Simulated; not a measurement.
Ge$_{3}$N$_{4}$:
```cif
data_Ge6N8
_chemical_formula_sum 'Ge6 N8'
_space_group_name_H-M_alt 'P63/m'
_space_group_IT_number 176
_space_group_name_Hall '-P 6c'
_cell_length_a 8.13057
_cell_length_b 8.13057
_cell_length_c 3.11454
_cell_angle_alpha 90.000
_cell_angle_beta 90.000
_cell_angle_gamma 120.000
loop_
_atom_site_label
_atom_site_type_symbol
_atom_site_symmetry_multiplicity
_atom_site_Wyckoff_symbol
_atom_site_fract_x
_atom_site_fract_y
_atom_site_fract_z
_atom_site_occupancy
Ge1 Ge 6 h 0.23535 0.40625 0.25000 1
N1 N 2 c 0.33333 0.66667 0.25000 1
N2 N 6 h 0.33047 0.02750 0.25000 1
```

Relaxed at zero pressure with DFT-PBE with PAW potentials.

Q: The volume is lowered by 9 % and shape and atoms relax at that volume. What pressure results, and how do the axes share the change?

A: 19.8 GPa; a -3.3 %, b -3.3 %, c -2.7 %; the energy rises by 66 meV/atom.

Q: The gap sampled on the k-mesh is 1.81 eV before. And after?

A: 2.81 eV.

Q: Give the new structure.

A: 
Space group P6₃/m (No. 176); a = b = 7.863 Å, c = 3.031 Å, α = β = 90.00°, γ = 120.00°

```
atom  site  symmetry       x       y       z
----  ----  --------  ------  ------  ------
Ge      6h       m..  0.2455  0.4068  0.2500
N       2c      -6..  0.3333  0.6667  0.2500
N       6h       m..  0.3276  0.0184  0.2500
```

The phase is kept; no other phase was compared at this pressure.

Space group P6_3/m. Symmetry was held in the PBE relaxation. Scalar-relativistic: spin–orbit coupling is off unless named, which matters more the heavier the elements.

Potentials: the earlier of the program's two PAW sets.
